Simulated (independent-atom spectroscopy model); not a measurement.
X-ray reflectivity of Au / Cu / GaAs / W / SiO₂

Calculated: specular X-ray reflectivity by Parratt recursion with Névot-Croce roughness and Henke factors; no beam divergence or background; θ is the grazing angle of incidence, not 2θ. Photon energy 6930.3 eV; layers from the top.

```
layer  density (g/cm³)  thickness (nm)  roughness of its top (nm)
   Au            17.08            41.1                       0.75
   Cu             8.73            34.7                       0.15
 GaAs             4.96            7.87                        0.9
    W            18.71            2.83                       0.66
 SiO₂              2.2       substrate                       0.78
```

```csv
θ (°),log₁₀ R
0.06,-0.01
0.07,-0.01
0.08,-0.02
0.09,-0.02
0.1,-0.02
0.11,-0.02
0.12,-0.02
0.13,-0.03
0.14,-0.03
0.15,-0.03
0.16,-0.03
0.17,-0.04
0.18,-0.04
0.19,-0.04
0.2,-0.04
0.21,-0.04
0.22,-0.05
0.23,-0.05
0.24,-0.05
0.25,-0.05
0.26,-0.06
0.27,-0.06
0.28,-0.06
0.29,-0.07
0.3,-0.07
0.31,-0.07
0.32,-0.07
0.33,-0.08
0.34,-0.08
0.35,-0.08
0.36,-0.09
0.37,-0.09
0.38,-0.10
0.39,-0.10
0.4,-0.10
0.41,-0.11
0.42,-0.11
0.43,-0.12
0.44,-0.13
0.45,-0.13
0.46,-0.14
0.47,-0.14
0.48,-0.15
0.49,-0.16
0.5,-0.17
0.51,-0.18
0.52,-0.19
0.53,-0.21
0.54,-0.22
0.55,-0.24
```

Away from its ends the grid shows no minima deeper than 0.02 in log₁₀ R, and log₁₀ R is -0.2 at 0.55°.
